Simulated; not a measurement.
A plane-wave DFT run (scalar-relativistic PAW potentials unless the input names others): input and command.

```yaml
crystal:
  lattice:
    - [-2.0194489571, 2.0194489571, 7.1831973966]
    - [2.0194489571, -2.0194489571, 7.1831973966]
    - [2.0194489571, 2.0194489571, -7.1831973966]
  atoms:
    - { symbol: Tl, position: [1.0, 1.0, 1.0] }
    - { symbol: Ni, position: [0.75, 0.25, 0.5] }
    - { symbol: Ni, position: [0.25, 0.75, 0.5] }
    - { symbol: S, position: [0.3187410473, 0.3187410473, 0.0] }
    - { symbol: S, position: [0.6812589527, 0.6812589527, 0.0] }
    - { symbol: Na, position: [0.5, 0.5, 0.0] }
basis:
  ecutwfc: 420
kpoints:
  mp_grid: { grid: [10, 9, 11] }
hamiltonian:
  xc: pbe
  dispersion: d3bj
scf:
  occupations: { method: gaussian, width: 0.1 }
  max_iter: 100
output:
  forces: true
  eigenvalues: true
  stress: true
```

```bash
dft run input.yaml --threads 2 --pin off --max-ram 5120MiB --backend cpu --events-out ev --progress --plain --runs-dir out
```

Abridged log:
```
Warning: crystal.symmetry: narrowed to the stabiliser of the k-point mesh — unitary ops 16 → 2; excluded 14 operations that carry a point of the 10×9×11 mesh (shift [0, 0, 0]) off the mesh (the run samples exactly the mesh kpoints.mp_grid names, as under crystal.symmetry.detect: false, and its converged state has the mesh's symmetry, not the crystal's; ε∞, the Born charges and the force constants of a linear response (`dielectric:` by the response, `phonons.method: dfpt`) are averaged over those of the crystal's operations that the state keeps within a tolerance, where `mesh_tensors`, `unavera ...
Basis set: ecut = 420 eV, 2285 PW (Γ), FFT grids on a1+a3, a2+a3, a3, exchange–correlation on 54×54×108 points (8 copies of the dense FFT grid, shifted against one another)
Bands: 42, of which v1, the nominal top of the filled ones, is band 35 counted from 1 (34 counted from 0)
Symmetry: 2 space group operations
k-points: 496 of 990
SCF iter   1: F=—  HF=-26416.857890 eV  |F-HF|=—  |Δ(HF+E_count)|=         —  Δρ=4.06e-3  dr2=1.45e-2  ethr=1.77e-3  ⟨swp⟩=6.4  Hψ=80940  notcnv=0
SCF iter   2: F=—  HF=-26416.859311 eV  |F-HF|=—  |Δ(HF+E_count)|=   1.42e-3  Δρ=1.98e-3  dr2=3.86e-3  ethr=2.08e-5  ⟨swp⟩=2.0  Hψ=31839  notcnv=0
SCF iter   3: F=—  HF=-26416.859296 eV  |F-HF|=—  |Δ(HF+E_count)|=   1.53e-5  Δρ=7.05e-4  dr2=1.31e-3  ethr=5.51e-6  ⟨swp⟩=2.0  Hψ=31709  notcnv=0
SCF iter   4: F=—  HF=-26416.859035 eV  |F-HF|=—  |Δ(HF+E_count)|=   2.61e-4  Δρ=9.88e-4  dr2=9.66e-4  ethr=1.87e-6  ⟨swp⟩=2.3  Hψ=33670  notcnv=0
SCF iter   5: F=—  HF=-26416.858961 eV  |F-HF|=—  |Δ(HF+E_count)|=   7.38e-5  Δρ=1.35e-4  dr2=1.85e-5  ethr=1.38e-6  ⟨swp⟩=2.0  Hψ=23073  notcnv=0
SCF iter   6: F=—  HF=-26416.858849 eV  |F-HF|=—  |Δ(HF+E_count)|=   1.12e-4  Δρ=4.57e-5  dr2=5.03e-6  ethr=2.64e-8  ⟨swp⟩=2.0  Hψ=32173  notcnv=0
SCF iter   7: F=—  HF=-26416.858850 eV  |F-HF|=—  |Δ(HF+E_count)|=   5.46e-7  Δρ=2.88e-5  dr2=1.05e-6  ethr=7.19e-9  ⟨swp⟩=2.0  Hψ=27215  notcnv=0
SCF iter   8: F=-26416.858850 eV  HF=-26416.858850 eV  |F-HF|=1.56e-8  |Δ(HF+E_count)|=   1.46e-7  Δρ=4.79e-6  dr2=2.72e-8  ethr=1.43e-10  ⟨swp⟩=6.8  Hψ=94600  notcnv=0
SCF 1 converged in 8 iterations: F = -26416.858850 eV  dr2 = 2.72e-8
SCF converged after 8 iterations
Free energy (F): -26416.858850 eV
Harris-Foulkes:  -26416.858850 eV  (|F-HF|=1.56e-8)
Internal energy: -26416.826132 eV  (E = F + TS)
E sigma→0 (E₀):  -26416.842491 eV
Entropy (-TS):   -0.032717 eV (-5.453 meV/atom)
Fermi energy:    9.001072 eV
  E_disp       = -1.958079  (pairwise vdW)
--- Forces (eV/Å), atoms counted from 1 ---
  atom   1  Tl     0.00000000     0.00000000     0.00000000
  atom   2  Ni    -0.00006929    -0.00320136     0.00324463
  atom   3  Ni     0.00006929     0.00320136    -0.00324463
  atom   4  S     -0.00368778     0.00193613     0.02521261
  atom   5  S      0.00368778    -0.00193613    -0.02521261
  atom   6  Na     0.00000000     0.00000000     0.00000000
--- Stress (GPa, compression-positive) ---
        0.038071       0.005211       0.008080
        0.005211       0.055809       0.002562
        0.008079       0.002563      -0.078082
  P = ⅓ Tr σ = 0.0053 GPa (0.053 kbar)
```

One setting here is unusual or wrong in general: a mesh that breaks the symmetry (kpoints.mp_grid.grid: [10, 10, 10] → [10, 9, 11]). For this cell it did little harm to the result: the run converged in 8 SCF iterations with an energy at zero smearing 0.97 meV/atom above the reference's, pressure 0.01 GPa, largest force 0.026 eV/Å, no gap on the mesh. The program drops the symmetry operations that the mesh breaks, which leaves more k-points to solve, 496 here. A reference run on usual settings, whose relaxation ended at this geometry, converged, and the end of its own relaxation has pressure 0.00 GPa, largest force 0.018 eV/Å, no gap on the mesh.

It took 63 s on 2 threads of Arm Neoverse V2 (shared host), peak memory 1.6 GiB.